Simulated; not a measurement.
In DFT-r²SCAN with PAW potentials, B$_{2}$O$_{3}$ in the trigonal phase (P3_121; B on 6c, O on 6c, O on 3a) relaxes to a = 4.344 Å, c = 8.390 Å. B has 3 nearest neighbours from 1.36 Å (trigonal planar); O on 6c has 2 nearest neighbours from 1.37 Å (bent); O on 3a has 2 nearest neighbours from 1.36 Å (bent). Its formation energy from the elements is -2519 meV/atom, with no fitted shifts.

The Kohn–Sham gap is 7.35 eV (indirect). The screened hybrid HSE06 puts the gap at 8.46 eV. The hole mass is 2.1, 3.4, 29 mₑ (principal values).

An equation-of-state fit gives a bulk modulus of 42.5 GPa. The relaxed-ion elastic constants in GPa are C11 = 172, C12 = 45.8, C13 = 11.0, C14 = -13.7, C33 = 58.6, C44 = 47.4. The elastic constants imply a Debye temperature near 696 K. Perturbation theory gives ε∞ = 2.71 (xx = yy), 2.65 (zz). Letting the ions move raises it to ε0 = 4.94 (xx = yy), 4.76 (zz). Born charges are B +2.47, O -1.65 to -1.64 e. The phonon dispersion is stable (no imaginary branch). Without the LO–TO term the highest mode at Γ lies at 1476 cm⁻¹. Bader charges are B +2.45, O -1.64 to -1.63 e.

The first step of the workflow began from a Materials Project structure, measured or hypothetical; the Crystallography Open Database files this formula in space group No. 152, but the cells were not matched. Its standing as an ambient phase is unchecked. Symmetry was held in the r²SCAN relaxation. The references are the lowest solids computed at this level, not always the standard phases (solids in place of the gases).

Potentials: the later of the program's two PAW sets.
